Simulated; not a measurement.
V$_{2}$CF$_{2}$:
```
CELL_PARAMETERS angstrom
      2.98622     0.00000     0.00000
     -1.49311     2.58614     0.00000
      0.00000     0.00000    35.00000
ATOMIC_POSITIONS crystal
  F  0.33333 0.66667 0.43429
  V  0.66667 0.33333 0.47088
  C  0.00000 0.00000 0.50000
  V  0.33333 0.66667 0.52912
  F  0.66667 0.33333 0.56571
```
Free-standing layer in the xy plane with vacuum along z and no interaction between images.

Relaxed with PBE.

Q: All from the unnamed program at the PBE level (PAW), unless another level is named. Give the highest zone-centre frequency.

A: 22.72 THz.

Q: And the dynamical stability at Γ?

A: no clearly imaginary mode.

Space group P-3m1 (M2XT2 MXene (fcc sites)-type). The layer was typed in or built on a layer type; whether it exists free-standing was not checked. The PBE relaxation kept the symmetry of its start. The workflow began spin-polarised and lost its moments. No Hubbard U is applied. The compound may be a true metal, but semilocal functionals without U, or a wrong spin order, can also close a gap. As this level gives no gap, phonon frequencies hold no LO–TO term and depend on the k-mesh and smearing (Fermi–Dirac, 0.1 eV here).

Potentials: the later of the program's two PAW sets.
